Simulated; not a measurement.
Sr(GaH)2 (space group P-3m1)

```
CELL_PARAMETERS angstrom
      4.35174     0.00000     0.00000
     -2.17587     3.76872     0.00000
      0.00000     0.00000     4.57473
ATOMIC_POSITIONS crystal
  Sr 0.00000 0.00000 0.00000
  Ga 0.33333 0.66667 0.46554
  Ga 0.66667 0.33333 0.53446
  H  0.33333 0.66667 0.09533
  H  0.66667 0.33333 0.90467
```

Scan: atom 1 (Sr, nearest neighbour H at 2.550 Å; its periodic images, 4.4 Å or more away, move with it) is displaced along Cartesian [111], direction (0.577, 0.577, 0.577) in Cartesian axes, by s. The other atoms stay.

Computed with PBEsol (plane waves to 420 eV, PAW, scalar-relativistic). k mesh 7×7×6 (Γ-centred), Fermi-Dirac smearing 0.05 eV. The energy includes the smearing's −TS. With partly filled bands, energies and forces of such displacements shift with the k mesh and the smearing. Sr(GaH)2 was relaxed with its symmetry unable to fall. The zero of ΔE is the undisplaced structure.

The scan covers s from -0.770 to 0.770 Å in 11 points.

**Question.** Is the energy the same for equal positive and negative displacements?

**Answer.** Even: the same for both signs. With its periodic images moving along, the atom's site symmetry in this cell is -3m..

**Question.** What is the energy change at s = 0.770 Å?

**Answer.** 1281 meV/cell.

**Question.** What force acts on the atom along the line at s = -0.770 Å?

**Answer.** 4.07 eV/Å.

**Question.** What is the force constant k = d²E/ds² of this move at s = 0?

**Answer.** 3.33 eV/Å².

(For displaced atoms, the force is minus the slope of the energy, and its curvature is a force constant, which sets phonon frequencies.)
